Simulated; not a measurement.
Given:

MgS (rock salt)

```
MgS
1.0
    0.00000     5.18210     5.18210
    2.59105     0.00000     2.59105
    2.59105     2.59105     0.00000
Mg S
2 2
Direct
  0.00000   0.00000   0.00000
  0.50000   0.00000   0.00000
  0.25000   0.50000   0.50000
  0.75000   0.50000   0.50000
```

A phonon eigenvector at L = (0.5, 0.0, 0.0) is frozen into this cell: atom i moves by Q times the vector below, so Q is the largest atomic displacement, in Å. The cell is held. (q is in reciprocal vectors of the primitive cell; the cell shown is doubled to hold the pattern.)

```
atom       x       y       z
----  ------  ------  ------
Mg1    0.577  -0.577  -0.577
Mg2   -0.577   0.577   0.577
```

Atoms not listed stay in place.

These are PBEsol (plane waves to 420 eV, PAW, scalar-relativistic) values and carry that method's errors. k mesh 11×11×11 (Γ-centred), Fermi-Dirac smearing 0.05 eV. The energy includes the smearing's −TS. MgS was relaxed with its symmetry unable to fall. The relaxation of MgS began in P3_121 and ended in this group. ΔE is measured from the undisplaced structure.

The scan covers Q from -0.280 to 0.280 Å in 13 points.

Which space group does the distorted structure have?

R-3m (No. 166), lowered from Fm-3m.

What is the energy change at Q = 0.280 Å?

909 meV/cell.

What harmonic wavenumber does the curvature at Q = 0 give?

362 cm⁻¹.

(A displaced cell: forces are minus the slopes of the energy, force constants its curvatures, and phonons follow from these.)
